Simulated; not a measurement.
Consider the following.

GaNi3:
```cif
data_GaNi3
_chemical_formula_sum 'Ga1 Ni3'
_space_group_name_H-M_alt 'P 1'
_space_group_IT_number 1
_cell_length_a 3.52920
_cell_length_b 3.52920
_cell_length_c 3.52920
_cell_angle_alpha 90.000
_cell_angle_beta 90.000
_cell_angle_gamma 90.000
loop_
_space_group_symop_operation_xyz
  'x, y, z'
loop_
_atom_site_label
_atom_site_type_symbol
_atom_site_fract_x
_atom_site_fract_y
_atom_site_fract_z
_atom_site_occupancy
Ga1 Ga 0.00000 0.00000 0.00000 1
Ni1 Ni 0.50000 0.00000 0.50000 1
Ni2 Ni 0.00000 0.50000 0.50000 1
Ni3 Ni 0.50000 0.50000 0.00000 1
```
The run started spin-polarised and ended ferromagnetic.

This is the PBEsol-relaxed structure.

**Question.** All from plane-wave PAW PBEsol, unless another level is named. Estimate the Young's modulus.

**Answer.** 218 GPa.

**Question.** What about the elastic constants (relaxed ions, GPa)?

**Answer.** C11 = 265, C12 = 178, C44 = 127.

Space group Pm-3m (Cu3Au type). The workflow started from a Materials Project entry (that database holds measured and hypothetical structures alike); the Crystallography Open Database copy checked does not list it. With Ga and Ni taken as one species the cell has the higher symmetry Fm-3m, so it may be an ordered model of a mixed-site phase. Its standing as an ambient phase is unchecked. The PBEsol relaxation kept the symmetry of its start; its stability against distortions is not shown here. Spin order of the final state: ferromagnetic, the only order run, not a proven ground state. As this level gives no gap, shear constants depend on the k-mesh and smearing (Fermi–Dirac, 0.1 eV here).

Potentials: the later of the program's two PAW sets.
